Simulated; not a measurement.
Candidates compared on computed values. Relaxing one composition in several structure types shows which are competitive, which pressure would favour, and how volume and gap change with structure.

TaN, P-62m hP6 serves as the reference. The reference is the lowest phase computed, which need not be the stable form in nature.

Computed with a plane-wave PAW program. energy: r²SCAN, total energy at 0 K with the change to a 700 eV cutoff added (comparable within one formula alone); volume per atom: r²SCAN, relaxed cell; gap: r²SCAN; bulk modulus: r²SCAN, equation-of-state fit.

Model phases, started by placing the elements on a structure type or from a typed cell, with no claim that they are known: TaN, CsCl type. Runs started from generated or typed cells of the structure named: TaN, rock salt. No claim is made that these are known or stable phases: TaN, P6/mmm hP6; TaN, P-62m hP6; TaN, WC type, P-6m2. Of the phases: cubic TaN is an ideal cell held by symmetry, the hexagonal P-62m and WC-type forms lying lower and real cubic films being off stoichiometry; P6/mmm hP6 is the P-62m structure with nitrogen held by symmetry at x = 0.5, from where it can't relax to the lower form. Dynamically unstable, with imaginary phonons beyond 50i cm⁻¹ at the level named: TaN, rock salt (PBE). No gap (0.00) means none at this level, which can close a small real gap. Spin–orbit coupling is left out unless named.

Definitions used: ΔE = E − E_ref; ΔV = V − V_ref; temperature scale ΔE/k_B = 11.605 K/meV × ΔE.

| crystal | E (eV/atom) | V (Å³/atom) | gap (eV) | B₀ (GPa) | ΔE (meV/atom) | ΔV (Å³/atom) | ΔE/k_B (K) |
|---|---|---|---|---|---|---|---|
| TaN, P6/mmm hP6 | −5165.449 | 11.50 | 0.00 | 298 | 478.0 | 0.14 | 5500 |
| TaN, rock salt | −5165.528 | 10.62 | 0.00 | 351 | 399.0 | −0.74 | 4600 |
| TaN, P-62m hP6, reference | −5165.927 | 11.36 | 0.00 | 325 | 0.0 | 0.00 | 0 |
| TaN, CsCl type | −5165.072 | 10.22 | 0.00 | 337 | 855.0 | −1.14 | 9900 |
| TaN, WC type, P-6m2 | −5165.905 | 10.77 | 0.00 | 359 | 37.4 | −0.59 | 430 |

Q: Check the column «ΔE (meV/atom)» against the rules: one row is wrong, and what depends on it inherits the slip. Find and correct it.

A: The row of TaN, WC type, P-6m2 shows 37.4. From its own inputs, ΔE = 1000 × (−5165.905 − (−5165.927)) = 22.0 meV/atom. Carried on: ΔE/k_B: 11.605 × 22.0 = 260 K. The other rows agree with the rules.

With the correction: In order of ΔE, lowest first: TaN, P-62m hP6 (0.0 ± 5.0), TaN, WC type, P-6m2 (22.0 ± 5.0), TaN, rock salt (399.0 ± 5.0), TaN, P6/mmm hP6 (478.0 ± 5.0), TaN, CsCl type (855.0 ± 5.0). The ± follows from allowances picked for this note (energy 0.004 eV/atom, 3 meV/atom on the figure itself), carried to first order and added in quadrature, each row's own inputs moving alone; ≈ joins neighbours closer than their two ± added in quadrature.

Vibrational free energy is left out, and phases that were not computed could lie lower. Rows are a sample of the computed phases of this formula. Limits of the draw: a spread of over 30 meV/atom, none over 0.9 eV/atom above the reference, within 8 meV/atom of the lowest or within 3 meV/atom of a neighbour. As a rule kept out of such tables: 4f compounds, open-shell compounds run without a Hubbard term, cells close to a higher symmetry, and runs set to a pressure or over 12 % in volume from the crystal's fullest run.
